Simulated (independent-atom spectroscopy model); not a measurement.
**Photoelectron survey of YbSb₂**

Material: YbSb₂, density 8.213 g/cm³ (from a DFT-relaxed cell). Simulated survey. Each area is atoms × Dirac-Hartree-Slater cross section × dipole angular factor (unpolarised light) × TPP-2M mean free path, with flat transmission and tabulated elemental binding energies, so there are no chemical shifts. The TPP-2M gap parameter is set to 0, which shortens the paths if the solid is an insulator. Listed are full shells bound by more than 14 eV, with kinetic energy above 150 eV and area above 1 % of the strongest (a doublet is listed only if both partners pass the cuts on binding and kinetic energy, and then whole if its stronger partner passes 1 %); Auger lines and the 2s levels of N, O and F are left out, and shallow levels are bands in real solids.

Conditions: photon energy 1486.7 eV, 54.7° between source and analyser.

Peaks as binding energy (eV) (assignment, relative intensity): 24.1 (Yb 5p3/2, 2.5), 30.3 (Yb 5p1/2, 1.2), 32.1 (Sb 4d5/2, 15.7), 33.3 (Sb 4d3/2, 10.9), 52.0 (Yb 5s, 1.3), 95.6 (Sb 4p, 23.6), 153.2 (Sb 4s, 6.8), 182.4 (Yb 4d5/2, 31.8), 191.2 (Yb 4d3/2, 21.9), 339.7 (Yb 4p3/2, 16.6), 388.7 (Yb 4p1/2, 6.9), 480.5 (Yb 4s, 5.6), 528.2 (Sb 3d5/2, 100.0), 537.5 (Sb 3d3/2, 68.7), 766.4 (Sb 3p3/2, 49.9), 812.7 (Sb 3p1/2, 23.1), 940.0 (Sb 3s, 14.2).

Problem. How do the shares of the listed intensity compare with the atomic fractions?

Solution. Sb: 78.1 % of the intensity, 66.7 % of the atoms; Yb: 21.9 % of the intensity, 33.3 % of the atoms. Subshell cross sections and mean free paths differ from peak to peak.
